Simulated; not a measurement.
## What moves the field gradients of BaH5ClO3?

Cell of run 1: a computed structure from the Materials Project (it need not be an observed phase), atoms as given.

```cif
data_structure
_symmetry_space_group_name_H-M 'P 1'
_symmetry_Int_Tables_number 1
_cell_length_a 4.5602
_cell_length_b 4.5602
_cell_length_c 11.6867
_cell_angle_alpha 90.000
_cell_angle_beta 90.000
_cell_angle_gamma 90.000
_cell_volume 243.03
loop_
_atom_site_label
_atom_site_type_symbol
_atom_site_fract_x
_atom_site_fract_y
_atom_site_fract_z
_atom_site_occupancy
Ba1 Ba 0.00000 0.50000 0.82089 1
Ba2 Ba 0.50000 0.00000 0.17911 1
H3 H 0.18148 0.00000 0.63053 1
H4 H 0.81852 0.00000 0.63053 1
H5 H 0.50000 0.68148 0.63053 1
H6 H 0.50000 0.31852 0.63053 1
H7 H 0.31852 0.50000 0.36947 1
H8 H 0.68148 0.50000 0.36947 1
H9 H 0.00000 0.81852 0.36947 1
H10 H 0.00000 0.18148 0.36947 1
H11 H 0.50000 0.00000 0.49121 1
H12 H 0.00000 0.50000 0.50879 1
Cl13 Cl 0.50000 0.00000 0.90654 1
Cl14 Cl 0.00000 0.50000 0.09346 1
O15 O 0.00000 0.00000 0.68168 1
O16 O 0.50000 0.50000 0.68168 1
O17 O 0.50000 0.50000 0.31833 1
O18 O 0.00000 0.00000 0.31833 1
O19 O 0.50000 0.00000 0.57419 1
O20 O 0.00000 0.50000 0.42581 1
```

Sites (sets of like atoms) are named by element and the number of their first atom in this list.

All runs are DFT with the program (plane waves and PAW, scalar-relativistic unless spin–orbit coupling is named, Γ-centred meshes, Fermi–Dirac smearing where given) in this cell.

Run 1: PBE, atoms as given; 420 eV, 5×5×2 k-points, smearing 0.02 eV.
Run 2: r2SCAN, atoms as given; 500 eV, 5×5×2 k-points, smearing 0.02 eV.
Run 3: PBE with spin–orbit coupling, atoms as given; 420 eV, 5×5×2 k-points, smearing 0.02 eV.

```
run   Ba V_zz (η)  H3 V_zz (η)   O15 V_zz (η)  O19 V_zz (η)
  1  -2.57 (0.00)  2.23 (0.12)   -9.88 (0.89)  12.61 (0.00)
  2  -2.65 (0.00)  2.13 (0.13)  -10.27 (0.88)  13.11 (0.00)
  3             ?            ?              ?             ?
```

V_zz in 10²¹ V/m²; 4 of the 6 sets of like atoms are followed.

Task: Estimate the row of run 3.

Result: Ba: -2.58 (0.00); H3: 2.23 (0.12); O15: -9.88 (0.89); O19: 12.61 (0.00). It lies nearest to run 1, from whose tensors on these sites it differs by 0.01 at most (largest principal value of the difference). Taken one at a time, the functional (r2SCAN with its higher cutoff) moves the tensors on these sites by up to 0.50 (largest principal value of the change, on O19), spin–orbit coupling by 0.01.

The lattice is static: at room temperature water may turn and average the couplings of its hydrogen. In run 2 the atoms aren't at the calculated equilibrium (largest force 0.49 eV/Å).

Run times: 3 timed runs behind this (inputs of 20 atoms) took 18 s to 2.6 min of wall time each, on one thread of Arm Neoverse V2. Launch command: `dft run input.yaml --threads 1 --pin off --max-ram 2560MiB --backend cpu --events-out ev --progress --plain --runs-dir out`. The hosts were shared, so the times are rough. The program was a development build.
